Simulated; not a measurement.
# Formation energy of zincblende-structured AcP

Level of theory: DFT, r²SCAN, scalar-relativistic, no spin polarisation; plane waves to 600 eV with PAW datasets, Γ-centred 6×6×6 mesh, 0.05 eV Gaussian smearing. The datasets are the program's generated set soft_2.

The structure was built from a prototype; whether the compound forms in it isn't claimed.

It takes space group F-43m (No. 216, cubic). The conventional cell has a = 6.876 Å, b = 6.876 Å, c = 6.876 Å, α = 90.00°, β = 90.00°, γ = 90.00°. Around Ac (site symmetry -43m) lie 4 P at 2.98 Å. P (site symmetry -43m) has 4 Ac at 2.98 Å as nearest neighbours. (Shells end 15 % past the nearest neighbour.)

The elements were computed in their standard states with the same datasets, cutoff and functional (metals past bismuth relaxed, though not below 94.5 % of their measured volumes, the rest of the way estimated from pressure and bulk modulus). Total energies depend on the potentials used, so only differences within one code and one set of settings carry meaning.

Energy of the relaxed cell (2 atoms, smearing extrapolated to zero): -16804.464 eV. Elements, in eV/atom: Ac -16042.717, P -759.165.

Question: What is the formation energy?

Answer: [-16804.464 − (1 × -16042.717 + 1 × -759.165)] / 2 = -1.29 eV/atom, or -125 kJ per mole of atoms.

The value is for 0 K, without zero-point energy. A negative value shows stability against the elements alone, not against other compounds or structures.

Bader charges against formal ones: Ac +1.85 (+3), P −1.85 (−3). The cations give up 62 % of the formal charge; Bader charges stay under formal ones because the anions' density reaches into the cations' basins, the more so the higher the formal charge and the softer the anion.

Formal charges Ac³⁺, P³⁻ balance and leave closed shells on every ion, so a band insulator is expected, and the gap is 1.67 eV.

Kohn–Sham gaps of semilocal functionals lie under measured ones, often by a third or more. For elements this heavy, spin–orbit coupling would shift levels and gaps; it isn't included here.

Run times: 6 of the runs behind this (r2SCAN single point; inputs of 2 atoms) needed 4.3 to 24 s of wall time each (median 4.9 s), on 2 threads of Arm Neoverse V2. Launch command: `dft run input.yaml --threads 2 --pin off --max-ram 3072MiB --backend cpu --events-out ev --progress --plain --runs-dir out`. The hosts were shared, so the times are rough. The program was a development build.
